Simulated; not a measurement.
TaS$_{2}$ (CdI2 type, space group No. 164) at seven volumes, plane-wave PAW r²SCAN+D4, shape and atoms relaxed at each. One row is withheld.

```
V (Å³/atom)  P (GPa)
-----------  -------
17.940          4.98
18.531          2.82
19.122             ?
19.714          0.00
20.305         -0.79
20.897         -1.29
21.488         -1.46
```

Task: Fit the shown pressures and predict the withheld one.

Result: P = (3/2)B₀(x^(7/2) − x^(5/2))[1 + (3/4)(B′ − 4)(x − 1)] with x = (V₀/V)^(2/3). Least squares on the six rows gives V₀ = 19.714 Å³/atom, B₀ = 31.4 GPa, B′ = 12.20. At V = 19.122, x = 1.0205 and P = 1.15 GPa. The run itself gave 1.18 GPa.

Space group P-3m1 (CdI2 type). The cell was relaxed with r²SCAN+D4 under the symmetry of its start; of distortions, only those at the zone centre were tested. The run is not spin-polarised. Scalar-relativistic: spin–orbit coupling is off unless named, which matters more the heavier the elements.

Potentials: the later of the program's two PAW sets.
